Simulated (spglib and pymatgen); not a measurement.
## YBrO in P4/nmm

Space group P4/nmm, origin choice 1 (No. 129); a = 3.841 Å, b = 3.841 Å, c = 8.643 Å, α = 90.00°, β = 90.00°, γ = 90.00°

```csv
atom,site,symmetry,x,y,z
Y,2c,4mm,0.0000,0.5000,0.1302
Br,2c,4mm,0.5000,0.0000,0.3212
O,2a,-4m2,0.0000,0.0000,0.0000
```

In a 2×2×2 supercell of the conventional cell, repeated periodically, the O atom at (0.0000, 0.0000, 0.0000) of the first cell is removed; no atom relaxes.

Problem. Which space group has the crystal after this change?

Solution. Tetragonal, point group -42m (order 8, from 16), Pearson symbol tP47. (No energy is implied.) Sites in one of the equivalent settings:

Space group P-4m2 (No. 115); a = 7.682 Å, b = 7.682 Å, c = 17.286 Å, α = 90.00°, β = 90.00°, γ = 90.00°

```csv
atom,site,symmetry,x,y,z
Y,4j,.m.,0.0000,0.2500,0.0651
Y,4j,.m.,0.2500,0.0000,0.4349
Y,4k,.m.,0.5000,0.2500,0.0651
Y,4k,.m.,0.2500,0.5000,0.4349
Br,4j,.m.,0.0000,0.2500,0.3394
Br,4j,.m.,0.2500,0.0000,0.1606
Br,4k,.m.,0.5000,0.2500,0.3394
Br,4k,.m.,0.2500,0.5000,0.1606
O,1d,-4m2,0.0000,0.0000,0.5000
O,2g,2mm.,0.0000,0.5000,0.0000
O,2g,2mm.,0.0000,0.5000,0.5000
O,1b,-4m2,0.5000,0.5000,0.0000
O,1c,-4m2,0.5000,0.5000,0.5000
O,4h,..2,0.2500,0.2500,0.0000
O,4i,..2,0.2500,0.2500,0.5000
```

Structure: Materials Project mp-768906, relaxed with DFT. Analysis: spglib and pymatgen, 0.01 Å.
